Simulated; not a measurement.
BAs:
```cif
data_As4B4
_chemical_formula_sum 'B4 As4'
_space_group_name_H-M_alt 'Fm-3m'
_space_group_IT_number 225
_space_group_name_Hall '-F 4 2 3'
_cell_length_a 4.57075
_cell_length_b 4.57075
_cell_length_c 4.57075
_cell_angle_alpha 90.000
_cell_angle_beta 90.000
_cell_angle_gamma 90.000
loop_
_atom_site_label
_atom_site_type_symbol
_atom_site_symmetry_multiplicity
_atom_site_Wyckoff_symbol
_atom_site_fract_x
_atom_site_fract_y
_atom_site_fract_z
_atom_site_occupancy
B1 B 4 a 0.00000 0.00000 0.00000 1
As1 As 4 b 0.50000 0.50000 0.50000 1
```
(The calculation used a cell of 2 atoms; values per cell refer to that cell.)

Relaxed with PBEsol.

Problem. Decompose the optical modes at the zone centre into irreducible representations, and say which are infrared and Raman allowed.

Solution. Point group m-3m: Γ_opt = T1u. Infrared: T1u. Raman: none.

Problem. Assign frequencies (DFPT, DFT-PBEsol with PAW potentials).

Solution. T1u 94i cm⁻¹.

The start of the workflow was typed in or built on a structure type; neither database checked (COD, Materials Project) lists it. It is not the phase usual at ambient conditions (space group No. 216). The cell was relaxed with PBEsol under the symmetry of its start. At this level the phase is dynamically unstable (imaginary phonons). Its formation energy is positive at this level, so the cell may be metastable or incomplete. As this level gives no gap, phonon frequencies hold no LO–TO term and depend on the k-mesh and smearing (Fermi–Dirac, 0.1 eV here).

Potentials: the earlier of the program's two PAW sets. The files were generated under PBE; for other functionals the program regenerates the frozen cores, and for LDA and PBEsol the local potential too.
